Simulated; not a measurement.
NaTaO$_{3}$ (cubic perovskite, Pm-3m) at seven volumes, the unnamed program at the PBE level (PAW), scaled uniformly. One row is withheld.

```json
[
 {"V (Å³/atom)": "11.448", "P (GPa)": "22.50"},
 {"V (Å³/atom)": "11.825", "P (GPa)": "13.76"},
 {"V (Å³/atom)": "12.202", "P (GPa)": "?"},
 {"V (Å³/atom)": "12.580", "P (GPa)": "0.00"},
 {"V (Å³/atom)": "12.957", "P (GPa)": "-5.38"},
 {"V (Å³/atom)": "13.334", "P (GPa)": "-9.95"},
 {"V (Å³/atom)": "13.712", "P (GPa)": "-13.84"}
]
```

**Question.** Fit the shown pressures and predict the withheld one.

**Answer.** P = (3/2)B₀(x^(7/2) − x^(5/2))[1 + (3/4)(B′ − 4)(x − 1)] with x = (V₀/V)^(2/3). Least squares on the six rows gives V₀ = 12.580 Å³/atom, B₀ = 194 GPa, B′ = 4.39. At V = 12.202, x = 1.0205 and P = 6.33 GPa. The run itself gave 6.33 GPa.

The workflow started from a Materials Project entry (that database holds measured and hypothetical structures alike); the Crystallography Open Database files this formula in space group No. 221, but the cells were not matched. Whether it is the stable phase at ambient conditions was not checked. Symmetry was held in the PBE relaxation; whether a distortion lowers the energy is not shown. The run is not spin-polarised. Scalar-relativistic: spin–orbit coupling is off unless named, which matters more the heavier the elements.

Potentials: the later of the program's two PAW sets.
